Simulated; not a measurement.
Task: TiTe$_{2}$ (CdI2 type, P-3m1) is relaxed with the unnamed program at the PBE level (PAW). What lattice parameters of the conventional cell result?

Result: a = 3.772 Å, c = 6.876 Å.

Task: Give the free coordinates with the occupied sites.

Result: In one choice of origin and axes:

```tsv
atom	site	symmetry	x	y	z
Ti	1a	-3m.	0.0000	0.0000	0.0000
Te	2d	3m.	0.3333	0.6667	0.2514
```

Task: Is it a metal or does it have a gap at this level?

Result: No gap at this level.

The cell was relaxed with PBE under the symmetry of its start. No spin polarisation was allowed. A crystal of weakly bound layers computed without a dispersion correction: the cell and the soft elastic constants depend strongly on that. Spin–orbit coupling is left out wherever it is not named.

Potentials: the later of the program's two PAW sets.
